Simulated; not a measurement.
Is this Cu₃Ru stable against decomposition?

Method: DFT PBE, scalar-relativistic, plane waves, PAW. Settings: cutoff 420 eV, Γ-centred meshes spaced at most about 0.3 Å⁻¹, and about 0.25 Å⁻¹ or finer for metals (2π included), Gaussian smearing. Spin is collinear.

Formation energies are uncorrected and refer to the elements' standard structures at the same level.

Temperature and zero-point effects are left out. The magnetic state reached may not be the lowest.

The only competitors are the elements: no database compound of this system was among the rivals.

The candidate was reached from: Fe3Rh type (Fm-3m).

```
Cu Ru
1.0
     0.00000    2.93975    2.93975
     2.93975    0.00000    2.93975
     2.93975    2.93975    0.00000
Cu Ru
3 1
Direct
  0.75000 0.75000 0.75000
  0.25000 0.25000 0.25000
  0.00000 0.00000 0.00000
  0.50000 0.50000 0.50000
```

Question: Is it stable, and against what?

Answer: Not stable. Its formation energy is 0.318 eV/atom. The lowest competing mixture at this composition is this:

```tsv
phase	space group	source	share of atoms	ΔE_f (eV/atom)
Cu	-	element	0.7500	-0.0001
Ru	-	element	0.2500	0.000
```

The lowest database cell of Cu (-0.0001) lies slightly below the reference, hence the non-zero entry.

The mixture lies at 0.000 eV/atom, and the candidate lies 0.32 eV/atom above it. The candidate matches no cell in the subsets of the Crystallography Open Database and the Materials Project at hand. The margin is far too high for a likely synthesis. It has the BiF3 (D0_3) type. It carries parallel moments up to 1.1 μB.
